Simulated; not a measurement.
The cell below belongs to a search over invented structures; it isn't taken from experiment.

Input and command of a plane-wave DFT calculation:

```yaml
crystal:
  lattice:
    - [3.7102025884, 0.0, 0.0]
    - [0.0, 3.7102025884, 0.0]
    - [0.0, 0.0, 6.1918293909]
  atoms:
    - { symbol: Na, position: [0.5, 0.5, 0.2557131048] }
    - { symbol: Na, position: [0.5, 0.5, 0.7485965287] }
    - { symbol: Fe, position: [0.0, 0.0, 0.4622810231] }
    - { symbol: O, position: [0.5, 0.0, 0.5305469654] }
    - { symbol: O, position: [0.0, 0.5, 0.5305469654] }
    - { symbol: O, position: [0.0, 0.0, 0.1750056825] }
basis:
  ecutwfc: 420
kpoints:
  mp_grid: { grid: [8, 8, 6] }
hamiltonian:
  xc: pbe
scf:
  occupations: { method: gaussian, width: 0.1 }
output:
  forces: true
  stress: true
  eigenvalues: true
relax:
  adjacent_minimum: "off"
  f_tol: 0.01
  max_steps: 40
  cell: { stress_tol: 0.05 }
```

```bash
dft run input.yaml --threads 1 --pin off --max-ram 2560MiB --backend cpu --events-out ev --progress --plain --runs-dir out
```

Processor: Arm Neoverse N1, 1 thread, on a host shared with other jobs.

Q: Estimate time, memory and problem size.

A: About 4.9 min, peak memory 0.41 GiB. It solves 32 bands at 60 k points (after reduction by symmetry) with about 1541 plane waves (on the last cell), in 77 SCF iterations over 9 ionic steps.
